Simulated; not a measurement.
Rb2Te (Fm-3m), a film clamped to a substrate

Theory: DFT r2SCAN, scalar-relativistic, plane waves, PAW. The runs took a 500 eV cutoff, a Γ-centred 6×6×6 mesh and Gaussian smearing (0.05 eV). No spin polarisation. Energies are free energies at this smearing, counted from the undisturbed cell; pressure is positive in compression.

Zero of the scan (as given, not relaxed at this level; it stands at 0.0 GPa, and it needn't be the usual structure):

```
CELL_PARAMETERS angstrom
0.00000 4.28110 4.28110
4.28110 0.00000 4.28110
4.28110 4.28110 0.00000
ATOMIC_POSITIONS crystal
Rb 0.25000 0.25000 0.25000
Rb 0.75000 0.75000 0.75000
Te 0.00000 0.00000 0.00000
```

The cell (3 atoms, V0 = 156.93 Å³) is strained by p along both x and y and by q along z, fractional coordinates fixed. τp = (1/V0) ∂E/∂p = (σxx + σyy)(1 + p)(1 + q) and τq = (1/V0) ∂E/∂q = σzz(1 + p)², with tension positive.

| p | q | ΔE (meV/atom) | τp (GPa) | τq (GPa) |
| --- | --- | --- | --- | --- |
| 0.000 | 0.000 | 0.00 | 0.08 | 0.04 |
| -0.030 | 0.000 | 8.14 | -1.80 | -0.55 |
| 0.030 | 0.000 | 8.68 | 1.64 | 0.48 |
| 0.000 | -0.030 | 2.62 | -0.47 | -0.58 |
| 0.000 | 0.030 | 3.29 | 0.55 | 0.63 |

Problem. Get the second derivatives of the energy density.

Solution. Central differences give A = ∂τp/∂p = 57 GPa (C11 + C22 + 2 C12), C = ∂τq/∂q = 20.1 GPa (C33) and the cross term B = ∂τq/∂p = 17.1 GPa (C13 + C23); ∂τp/∂q = 16.9 GPa must equal B, and any difference shows higher-order terms. Steps this large leave an error of some per cent of A or C in all of these, which can swamp a small B. The ions are clamped. In a cubic crystal C11 = C = 20.1, C12 = B/2 = 8.5 GPa and A should be 2(C11 + C12) = 57 GPa; the bulk modulus is (C11 + 2 C12)/3 = 12.4 GPa.

Problem. A film of this crystal grows with z along the normal on a substrate that imposes p. How does its thickness respond, and what does the misfit cost?

Solution. Count p and q from the stress-free cell. A free surface needs τq = 0, so q = −(B/C) p = -0.85 p. The energy density left is (A − B²/C) p²/2 = M p², with the biaxial modulus M = 21.4 GPa; a misfit of 1 % costs 0.70 meV/atom, against 0.94 meV/atom if the thickness were held.

Cost: 8 of the runs behind this (r2SCAN single point; inputs of 3 atoms) took 3.4 to 6.3 s of wall time each (median 5.3 s), on one thread (processor not recorded). Launch command: `dft run input.yaml --threads 1 --pin off --max-ram 1228MiB --backend cpu --events-out ev --progress --plain --runs-dir out`. The program was a development build.
